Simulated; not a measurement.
Input:

Input:
```yaml
crystal:
  lattice:
    - [0.0, 2.6116341208, 2.6116341208]
    - [2.6116341208, 0.0, 2.6116341208]
    - [2.6116341208, 2.6116341208, 0.0]
  atoms:
    - { symbol: Yb, position: [0.0, 0.0, 0.0] }
kpoints:
  mp_grid: { grid: [14, 14, 14] }
basis: { xc_grid: 2 }
hamiltonian:
  xc: pbe
  pseudopotentials: { kind: paw }
scf:
  occupations: { method: gaussian, width: 0.1 }
relax:
  f_tol: 0.01
  max_steps: 60
  cell: { stress_tol: 0.004 }
output: { eigenvalues: true }
```

Output (shortened):

```
Pseudopotential: Yb, paw, valence charge 24
Functional definition: PBE
Crystal: 1 atoms, lattice volume = 35.626 Å³
Basis set: ecut = 420 eV, 725 PW (Γ), exchange–correlation on 50×50×50 points (8 copies of the dense FFT grid, shifted against one another)
Bands: 16, of which v1, the nominal top of the filled ones, is band 12 counted from 1 (11 counted from 0)
Symmetry: 48 space group operations
Space group: Fm-3m (ITA 225), of the structure as read, at distance tolerance 3.3e-5 Å
k-points: 104 of 2744
SCF iter   1: F=—  HF=-13795.041383 eV  |F-HF|=—  |Δ(HF+E_count)|=         —  Δρ=1.34e-2  dr2=5.25e-2  ethr=1.77e-3  ⟨swp⟩=5.2  Hψ=8170  notcnv=0
preconditioner: auto → Kerker (q_TF=auto, 2.554 Å⁻¹)
SCF iter   2: F=—  HF=-13795.030677 eV  |F-HF|=—  |Δ(HF+E_count)|=   1.07e-2  Δρ=4.20e-3  dr2=5.92e-3  ethr=2.19e-4  ⟨swp⟩=2.0  Hψ=3677  notcnv=0
SCF iter   3: F=—  HF=-13795.029163 eV  |F-HF|=—  |Δ(HF+E_count)|=   1.51e-3  Δρ=2.09e-3  dr2=1.84e-3  ethr=2.47e-5  ⟨swp⟩=1.1  Hψ=1680  notcnv=0
SCF iter   4: F=—  HF=-13795.028446 eV  |F-HF|=—  |Δ(HF+E_count)|=   7.17e-4  Δρ=3.07e-4  dr2=5.51e-5  ethr=7.68e-6  ⟨swp⟩=2.0  Hψ=2539  notcnv=0
SCF iter   5: F=—  HF=-13795.028507 eV  |F-HF|=—  |Δ(HF+E_count)|=   6.12e-5  Δρ=1.76e-4  dr2=6.83e-6  ethr=2.30e-7  ⟨swp⟩=2.7  Hψ=2785  notcnv=0
SCF iter   6: F=—  HF=-13795.028506 eV  |F-HF|=—  |Δ(HF+E_count)|=   6.94e-7  Δρ=1.09e-4  dr2=3.49e-6  ethr=2.85e-8  ⟨swp⟩=2.0  Hψ=2912  notcnv=0
SCF iter   7: F=—  HF=-13795.028505 eV  |F-HF|=—  |Δ(HF+E_count)|=   6.39e-7  Δρ=4.39e-5  dr2=6.45e-7  ethr=1.45e-8  ⟨swp⟩=1.0  Hψ=1664  notcnv=0
SCF iter   8: F=-13795.028505 eV  HF=-13795.028505 eV  |F-HF|=6.33e-9  |Δ(HF+E_count)|=   2.96e-7  Δρ=5.61e-6  dr2=1.26e-8  ethr=4.17e-10  ⟨swp⟩=4.6  Hψ=7873  notcnv=0
SCF 1 converged in 8 iterations: F = -13795.028505 eV  dr2 = 1.26e-8
relax step   1: F+E_penalty+E_count = -13795.02850509 eV  Δ(F+E_penalty+E_count) = +0.000e0 eV  max|allowed force component| = 0.000e0 eV/Å  Δτ_max = 0.0000 Å  P = -0.009 GPa  Ω = 35.626 Å³  (8 SCF iters, dr2 threshold 1.00e-7 eV, accepted)
Crystal: 1 atoms, lattice volume = 35.619 Å³
iter 1 solved again at ethr=4.05e-9 eV; its pass at ethr=3.10e-3 eV (dr2=9.72e-7 eV) is discarded
SCF iter   1: F=—  HF=-13795.028507 eV  |F-HF|=—  |Δ(HF+E_count)|=         —  Δρ=4.21e-5  dr2=4.86e-7  ethr=4.05e-9  ⟨swp⟩=2.0  Hψ=9084  notcnv=0
preconditioner: auto → Kerker (q_TF=auto, 2.555 Å⁻¹)
SCF iter   2: F=—  HF=-13795.028508 eV  |F-HF|=—  |Δ(HF+E_count)|=   2.12e-7  Δρ=1.58e-5  dr2=6.59e-8  ethr=2.03e-9  ⟨swp⟩=1.0  Hψ=1664  notcnv=0
SCF iter   3: F=—  HF=-13795.028508 eV  |F-HF|=—  |Δ(HF+E_count)|=   5.08e-9  Δρ=1.85e-6  dr2=9.88e-10  ethr=2.75e-10  ⟨swp⟩=2.4  Hψ=2465  notcnv=0
SCF iter   4: F=—  HF=-13795.028508 eV  |F-HF|=—  |Δ(HF+E_count)|=  2.89e-10  Δρ=1.68e-6  dr2=9.47e-10  ethr=4.12e-12  ⟨swp⟩=2.0  Hψ=2859  notcnv=0
iter 5 did not close the SCF: its close was put off for the readings that it lacked (scf_convergence_deferred on its scf_iter line)
SCF iter   5: F=-13795.028508 eV  HF=-13795.028508 eV  |F-HF|=1.09e-11  |Δ(HF+E_count)|=  3.82e-11  Δρ=2.55e-7  dr2=3.10e-11  ethr=3.95e-12  ⟨swp⟩=1.2  Hψ=1886  notcnv=0
SCF iter   6: F=-13795.028508 eV  HF=-13795.028508 eV  |F-HF|=1.46e-11  |Δ(HF+E_count)|=  7.28e-12  Δρ=1.10e-7  dr2=7.14e-12  ethr=1.00e-12  ⟨swp⟩=4.1  Hψ=6623  notcnv=0
SCF 2 converged in 6 iterations: F = -13795.028508 eV  dr2 = 7.14e-12
relax step   2: F+E_penalty+E_count = -13795.02850758 eV  Δ(F+E_penalty+E_count) = -2.490e-6 eV  max|allowed force component| = 0.000e0 eV/Å  Δτ_max = 0.0000 Å  P = -0.005 GPa  Ω = 35.619 Å³  energy of the carried Pulay correction = +2.177e-6 eV  (6 SCF …
Crystal: 1 atoms, lattice volume = 35.610 Å³
iter 1 solved again at ethr=5.79e-9 eV; its pass at ethr=3.10e-3 eV (dr2=1.39e-6 eV) is discarded
SCF iter   1: F=—  HF=-13795.028510 eV  |F-HF|=—  |Δ(HF+E_count)|=         —  Δρ=5.17e-5  dr2=7.42e-7  ethr=5.79e-9  ⟨swp⟩=2.0  Hψ=9056  notcnv=0
preconditioner: auto → Kerker (q_TF=auto, 2.555 Å⁻¹)
SCF iter   2: F=—  HF=-13795.028510 eV  |F-HF|=—  |Δ(HF+E_count)|=   2.05e-7  Δρ=2.21e-5  dr2=1.40e-7  ethr=3.09e-9  ⟨swp⟩=1.0  Hψ=1664  notcnv=0
SCF iter   3: F=—  HF=-13795.028510 eV  |F-HF|=—  |Δ(HF+E_count)|=   8.74e-9  Δρ=3.06e-6  dr2=4.23e-9  ethr=5.84e-10  ⟨swp⟩=1.7  Hψ=2184  notcnv=0
SCF iter   4: F=—  HF=-13795.028510 eV  |F-HF|=—  |Δ(HF+E_count)|=   1.44e-9  Δρ=9.21e-7  dr2=5.28e-10  ethr=1.76e-11  ⟨swp⟩=2.0  Hψ=2864  notcnv=0
SCF iter   5: F=—  HF=-13795.028510 eV  |F-HF|=—  |Δ(HF+E_count)|=  1.09e-10  Δρ=5.35e-7  dr2=6.93e-11  ethr=2.20e-12  ⟨swp⟩=2.0  Hψ=2822  notcnv=0
SCF iter   6: F=-13795.028510 eV  HF=-13795.028510 eV  |F-HF|=7.28e-12  |Δ(HF+E_count)|=  5.46e-12  Δρ=1.03e-7  dr2=7.02e-12  ethr=1.00e-12  ⟨swp⟩=5.0  Hψ=6242  notcnv=0
SCF 3 converged in 6 iterations: F = -13795.028510 eV  dr2 = 7.02e-12
relax step   3: F+E_penalty+E_count = -13795.02851012 eV  Δ(F+E_penalty+E_count) = -2.545e-6 eV  max|allowed force component| = 0.000e0 eV/Å  Δτ_max = 0.0000 Å  P =  0.000 GPa  Ω = 35.610 Å³  energy of the carried Pulay correction = +4.602e-6 eV  (6 SCF …
Crystal: 1 atoms, lattice volume = 35.610 Å³
iter 1 solved again at ethr=4.89e-8 eV; its pass at ethr=3.10e-3 eV (dr2=1.17e-5 eV) is discarded
SCF iter   1: F=—  HF=-13795.028505 eV  |F-HF|=—  |Δ(HF+E_count)|=         —  Δρ=2.07e-6  dr2=8.06e-10  ethr=4.89e-8  ⟨swp⟩=4.3  Hψ=14325  notcnv=0
preconditioner: auto → Kerker (q_TF=auto, 2.555 Å⁻¹)
SCF iter   2: F=—  HF=-13795.028505 eV  |F-HF|=—  |Δ(HF+E_count)|=   3.27e-8  Δρ=2.10e-6  dr2=1.31e-9  ethr=3.36e-12  ⟨swp⟩=4.0  Hψ=4904  notcnv=0
SCF iter   3: F=—  HF=-13795.028505 eV  |F-HF|=—  |Δ(HF+E_count)|=  9.46e-11  Δρ=1.04e-6  dr2=3.17e-10  ethr=3.36e-12  ⟨swp⟩=1.0  Hψ=1664  notcnv=0
SCF iter   4: F=—  HF=-13795.028505 eV  |F-HF|=—  |Δ(HF+E_count)|=  3.27e-11  Δρ=5.61e-8  dr2=7.65e-13  ethr=1.32e-12  ⟨swp⟩=1.3  Hψ=1891  notcnv=0
SCF iter   5: F=—  HF=-13795.028505 eV  |F-HF|=—  |Δ(HF+E_count)|=  1.82e-12  Δρ=1.45e-8  dr2=8.30e-14  ethr=3.19e-15 (applied; sched 1.00e-12)  ⟨swp⟩=2.3  Hψ=3009  notcnv=0
SCF iter   6: F=—  HF=-13795.028505 eV  |F-HF|=—  |Δ(HF+E_count)|=    0.00e0  Δρ=2.04e-8  dr2=1.02e-13  ethr=4.17e-16 (applied; sched 1.00e-12)  ⟨swp⟩=2.4  Hψ=2841  notcnv=0
iter 7 did not close the SCF: its close was put off for the readings that it lacked (scf_convergence_deferred on its scf_iter line)
SCF iter   7: F=-13795.028505 eV  HF=-13795.028505 eV  |F-HF|=1.82e-12  |Δ(HF+E_count)|=  1.82e-12  Δρ=1.18e-9  dr2=4.03e-16  ethr=4.25e-16 (applied; sched 1.00e-12)  ⟨swp⟩=2.0  Hψ=2391  notcnv=0
iter 8 did not close the SCF: its close was put off for the readings that it lacked (scf_convergence_deferred on its scf_iter line)
SCF iter   8: F=-13795.028505 eV  HF=-13795.028505 eV  |F-HF|=1.82e-12  |Δ(HF+E_count)|=  1.82e-12  Δρ=4.42e-9  dr2=4.80e-15  ethr=4.17e-16 (applied; sched 1.00e-12)  ⟨swp⟩=1.0  Hψ=1664  notcnv=0
iter 9 did not close the SCF: its close was put off for the readings that it lacked (scf_convergence_deferred on its scf_iter line)
SCF iter   9: F=-13795.028505 eV  HF=-13795.028505 eV  |F-HF|=0.00e0  |Δ(HF+E_count)|=  1.82e-12  Δρ=1.38e-9  dr2=4.20e-16  ethr=4.17e-16 (applied; sched 1.00e-12)  ⟨swp⟩=1.0  Hψ=1664  notcnv=0
iter 10 did not close the SCF: its close was put off for the readings that it lacked (scf_convergence_deferred on its scf_iter line)
SCF iter  10: F=-13795.028505 eV  HF=-13795.028505 eV  |F-HF|=1.82e-12  |Δ(HF+E_count)|=  3.64e-12  Δρ=1.49e-10  dr2=9.13e-18  ethr=4.17e-16 (applied; sched 1.00e-12)  ⟨swp⟩=1.0  Hψ=1664  notcnv=0
SCF iter  11: F=-13795.028505 eV  HF=-13795.028505 eV  |F-HF|=3.64e-12  |Δ(HF+E_count)|=    0.00e0  Δρ=4.40e-11  dr2=4.87e-19  ethr=1.00e-12  ⟨swp⟩=1.8  Hψ=4183  notcnv=0
SCF 4 converged in 11 iterations: F = -13795.028505 eV  dr2 = 4.87e-19
relax step   4: F+E_penalty+E_count = -13795.02850483 eV  Δ(F+E_penalty+E_count) = +5.292e-6 eV  max|allowed force component| = 0.000e0 eV/Å  Δτ_max = 0.0000 Å  P =  0.000 GPa  Ω = 35.610 Å³  stress off target by 1.37e-4 GPa  SCF on the basis re-selected at …
basis re-selected at this cell: Δ(F+E_penalty+E_count) = +5.292e-6 eV, ΔP =  0.000 GPa vs the last step
SCF converged after 11 iterations
Stability not checked: this state was not tested for a lower state beside it, because too few of the mixer's solves of this state at the end of the SCF gave a …
Free energy (F): -13795.028505 eV
Harris-Foulkes:  -13795.028505 eV  (|F-HF|=3.64e-12)
Internal energy: -13795.023896 eV  (E = F + TS)
E sigma→0 (E₀):  -13795.026200 eV
Entropy (-TS):   -0.004609 eV (-4.609 meV/atom)
Fermi energy:    10.791764 eV
--- Per-component energies (eV) ---
  E_band       = 2.661566
  E_kinetic    = 353.809574
  E_local      = -6268.316611  (includes V_loc(G=0)·N_el)
  E_nonlocal   = 551.042051
  E_hartree    = 2726.537720
  E_xc         = -162.843819
  E_vxc        = -202.723678  (∫ρ·V_xc dr)
  E_paw        = -7354.490361  (= ΣΔE_a)
  E_vpaw       = 115.774788  (= ΣTr[D̂ρ^β])
  E_aug_tail   = 0.000003  (compensation charges beyond the density's cutoff)
  E_ewald      = -3640.762451
  E_smearing   = -0.004609  (= −TS)
  E_closure    =  0.000000  (closes the sum)
  Σ components = -13795.028505   (vs F -13795.028505, Δ=0.00e0)
  [band-id]    e_kinetic+e_local+e_nonlocal+2·e_hartree+e_vxc+e_vpaw+e_augmentation_tail = 2.661566   (vs E_band 2.661566, Δ=-7.09e-8)
--- Forces (eV/Å), atoms counted from 1 ---
  atom   1  Yb     0.00000000     0.00000000     0.00000000
  max |Σ_I F_I| component: 0.0 eV/Å
--- Stress (GPa, compression-positive) ---
       -0.000137       0.000000       0.000000
        0.000000      -0.000137       0.000000
        0.000000       0.000000      -0.000137
  P = ⅓ Tr σ = -0.0001 GPa (-0.001 kbar)
--- Band table (eV; the first three rows and the last of 104) ---
  k-point 0: bands = ["-40.8316", "-13.0477", "-13.0477", "-13.0477", "5.5781", "10.2889", "10.3864", "10.3864", "10.3864", "10.4826", "10.4826", "10.4826", "13.6561", "13.6561", "13.6561", "15.8110"]
  k-point 1: bands = ["-40.8308", "-13.0659", "-13.0501", "-13.0501", "5.6982", "10.2901", "10.3841", "10.3893", "10.3893", "10.4758", "10.4758", "10.4828", "13.4917", "13.7187", "13.7187", "15.7333"]
  k-point 2: bands = ["-40.8284", "-13.1165", "-13.0568", "-13.0568", "6.0481", "10.2940", "10.3779", "10.3974", "10.3974", "10.4581", "10.4581", "10.4833", "13.0819", "13.8601", "13.8601", "15.5915"]
  k-point 103: bands = ["-40.8085", "-13.3014", "-13.2561", "-13.1796", "10.2676", "10.3498", "10.3828", "10.3838", "10.4024", "10.4143", "10.4437", "10.7198", "11.4064", "11.7607", "13.8004", "17.8672"]
--- Relaxed structure (3 steps of the walk, 3 accepted, 1 SCFs on fresh bases) ---
  F+E_penalty+E_count = -13795.02850483 eV   max|allowed force component| = 0.000e0 eV/Å   (the final SCF, on the basis selected at the relaxed cell)
  cell:  # Å, volume = 35.6102 Å³
    - [0.0, 2.611248622178607, 2.611248622178607]
    - [2.611248622178607, 0.0, 2.611248622178607]
    - [2.611248622178607, 2.611248622178607, 0.0]
  atoms:
    - { symbol: Yb, position: [0.0, 0.0, 0.0] }
```

Cost: around 20 core-seconds (rough) on shared cores.

The PBE relaxation kept the symmetry of its start. No spin polarisation was allowed. The 4f shell is in the valence. No Hubbard U is applied. Spin–orbit coupling is left out wherever it is not named.

Potentials: the later of the program's two PAW sets.

The program is a plane-wave DFT code.
